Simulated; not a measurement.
An input:

Input:
```yaml
crystal:
  lattice:
    - [3.6403033803, 0.0, 0.0]
    - [0.0, 3.6403033803, 0.0]
    - [0.0, 0.0, 8.0635800779]
  atoms:
    - { symbol: Zr, position: [0.0, 0.5, 0.725281424] }
    - { symbol: Zr, position: [0.5, 0.0, 0.274718576] }
    - { symbol: Ge, position: [0.5, 0.5, 0.0] }
    - { symbol: Ge, position: [0.0, 0.0, 0.0] }
    - { symbol: S, position: [0.0, 0.5, 0.3784117613] }
    - { symbol: S, position: [0.5, 0.0, 0.6215882387] }
kpoints:
  mp_grid: { grid: [11, 11, 5] }
  band_path:
    path:
      - [[0.0, 0.0, 0.0], [0.0, 0.5, 0.0], [0.5, 0.5, 0.0], [0.0, 0.0, 0.0], [0.0, 0.0, 0.5], [0.0, 0.5, 0.5], [0.5, 0.5, 0.5], [0.0, 0.0, 0.5]]  # Γ-X-M-Γ-Z-R-A-Z
      - [[0.0, 0.5, 0.0], [0.0, 0.5, 0.5]]  # X-R
      - [[0.5, 0.5, 0.0], [0.5, 0.5, 0.5]]  # M-A
    npoints: 12
hamiltonian:
  xc: r2scan
  pseudopotentials: { kind: paw }
scf:
  n_extra_bands: 12
  convergence: { dr2_threshold: 0.0000000001 }
  occupations: { method: gaussian, width: 0.05 }
checkpoint: { write: metal.run }
output:
  forces: true
  stress: true
  eigenvalues: true
  cutoff_correction: 700 eV
  dos:
    e_range: [-15.0, 12.0]
    de: 0.05
    nscf_kmesh: { grid: [17, 17, 8] }
    projected: { site_lists: { cell: [Ge, S, Zr] } }
```

### Question
How many symmetry operations and irreducible k-points will the run report?

### Answer
16 operations, 63 of 605 k-points.

### Question
With a cutoff of 500 eV, how many plane waves at Γ?

### Answer
2709.

It took roughly 2.5 core-minutes on shared server cores.

Space group P4/nmm. The workflow started from a Materials Project entry (that database holds measured and hypothetical structures alike); the Crystallography Open Database files this formula in space group No. 129, but the cells were not matched. Whether it is the stable phase at ambient conditions was not checked. The cell was relaxed with r²SCAN under the symmetry of its start; whether a distortion lowers the energy is not shown. No spin polarisation was allowed.

Potentials: the later of the program's two PAW sets.

The program is a plane-wave DFT code.
